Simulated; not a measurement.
Theory: DFT PBE, scalar-relativistic, plane waves, PAW. Collinear spin where magnetic atoms keep a moment.

A search for VIn2S3 relaxed 16 candidates briefly (structure types from databases with the species swapped, cells proposed by chemical analogy and random cells on Wyckoff sites, of up to 12 atoms) and refined the best few.

Energies over the elements count from the elements' standard structures at the same level, with no fitted energy shifts.

Q: What did the search find?

A: Space group C2/m (No. 12), monoclinic, a = 6.455 Å, b = 11.134 Å, c = 7.490 Å, β = 106.1°. Around V lie 6 S at 2.46–2.49 Å; In on a site of symmetry 2/m has 6 S at 2.65–2.70 Å; around In on a second site of symmetry 2/m lie 6 S at 3.02–3.16 Å; In on a site of symmetry 2 has 6 S at 3.02–3.16 Å; S on a site of symmetry m has 2 V at 2.46 Å, 1 In at 2.65 Å and 3 In at 3.02–3.16 Å; 1 more site not described. It came from a cell proposed by chemical analogy (C2/m). The next of the refined candidates lies 53 meV/atom higher. Its energy over the elements is −0.55 eV/atom, and it has no gap on the mesh, with ferromagnetic moments up to 1.8 μB. Its phonons weren't computed.

```yaml
crystal:
  lattice:
    - [3.22744, -5.56701, 0.00000]
    - [3.22744, 5.56701, 0.00000]
    - [-2.07973, 0.00000, 7.19557]
  atoms:
    - { symbol: V, position: [0.33245, 0.66755, 0.00000] }
    - { symbol: V, position: [0.66755, 0.33245, 0.00000] }
    - { symbol: In, position: [0.00000, 0.00000, 0.00000] }
    - { symbol: In, position: [0.50000, 0.50000, 0.50000] }
    - { symbol: In, position: [0.15894, 0.84106, 0.50000] }
    - { symbol: In, position: [0.84106, 0.15894, 0.50000] }
    - { symbol: S, position: [0.70079, 0.70079, 0.18134] }
    - { symbol: S, position: [0.29921, 0.29921, 0.81866] }
    - { symbol: S, position: [0.06270, 0.42317, 0.19239] }
    - { symbol: S, position: [0.42317, 0.06270, 0.19239] }
    - { symbol: S, position: [0.57683, 0.93729, 0.80761] }
    - { symbol: S, position: [0.93729, 0.57683, 0.80761] }
```

It is the lowest that this search found, not a proven ground state; larger cells weren't tried, and a mixture of other phases may lie lower. No Hubbard U is applied to the 3d shell of V. The reference form of S is held partly by dispersion forces, which this level lacks. The magnetic state reached may not be the lowest. The runs of the search kept here took about 110 CPU minutes on Intel(R) Xeon(R) Platinum 8488C (Sapphire Rapids), a shared host. Some candidate types were left out of the draw beforehand, so a known form may be missing.
